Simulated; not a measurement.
HgS (zinc blende)

```
HgS
1.0
    0.00000     2.96421     2.96421
    2.96421     0.00000     2.96421
    2.96421     2.96421     0.00000
S Hg
1 1
Direct
  0.25000   0.25000   0.25000
  0.00000   0.00000   0.00000
```

The slice is a {100} plane (indices of the conventional cell) through the point (0.000, 0.000, 0.000) (fractional), spanned by u = [100] and v = [0 1 -1] in vectors of this cell: u (4.19 Å) and v (4.19 Å, at 90° to u). It covers one period; positions are fractions (u, v).

Calculation: r2SCAN (plane waves to 500 eV, PAW, scalar-relativistic). k mesh 10×10×10. Near the nuclei the fields are pseudised (PAW); where an atom keeps semicore shells as valence, they peak there. At this level the bands of HgS touch or barely overlap. HgS was relaxed with its symmetry unable to fall. Spin-orbit coupling is left out, though Hg is heavy.

Task: Predict the map of the electron localisation function (ELF) on the slice.

Result: 
```
v \ u  0.00  0.14  0.29  0.43  0.57  0.71  0.86
-----  ----  ----  ----  ----  ----  ----  ----
0.93      x  0.50  0.22  0.28  0.28  0.22  0.50
0.86   0.52  0.43  0.19  0.21  0.21  0.19  0.43
0.79   0.39  0.29  0.15  0.11  0.11  0.15  0.29
0.71   0.22  0.19  0.09  0.05  0.05  0.09  0.19
0.64   0.20  0.16  0.05  0.02  0.02  0.05  0.16
0.57   0.30  0.21  0.05  0.01  0.01  0.05  0.21
0.50   0.38  0.25  0.05  0.01  0.01  0.05  0.25
0.43   0.30  0.21  0.05  0.01  0.01  0.05  0.21
0.36   0.20  0.16  0.05  0.02  0.02  0.05  0.16
0.29   0.22  0.19  0.09  0.05  0.05  0.09  0.19
0.21   0.39  0.29  0.15  0.11  0.11  0.15  0.29
0.14   0.52  0.43  0.19  0.21  0.21  0.19  0.43
0.07      x  0.50  0.22  0.28  0.28  0.22  0.50
0.00      x  0.52  0.22  0.30  0.30  0.22  0.52
```

Values: electron localisation function (ELF). Points within 0.5 Å of a nucleus are blanked (x), as the pseudised field means little there.
